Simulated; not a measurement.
Fe2Ge:
```xyz
6
Lattice="3.5034 0.0000 0.0000 0.0000 3.5034 0.0000 0.0000 0.0000 6.2568" Properties=species:S:1:pos:R:3 pbc="T T T"
Fe     0.0000     0.0000     0.0000
Fe     1.7517     1.7517     0.0000
Fe     1.7517     0.0000     2.1163
Fe     0.0000     1.7517     4.1405
Ge     1.7517     0.0000     4.5141
Ge     0.0000     1.7517     1.7427
```
The run is spin-polarised.

This is the PBE-relaxed structure.

Question: All from DFT-PBE with PAW potentials, unless another level is named. Predict the magnetic order.

Answer: ferromagnetic.

Space group P4/nmm. A made-up cell: these elements were put on the sites of a structure type; neither database checked (COD, Materials Project) lists it. Whether it is the stable phase at ambient conditions was not checked. The cell was relaxed with PBE under the symmetry of its start; whether a distortion lowers the energy is not shown. The final state is ferromagnetic, chosen from 5 collinear starts compared on coarse meshes (ties went to the first, and starts can fall back to one state), not a proven ground state.

Potentials: the later of the program's two PAW sets.
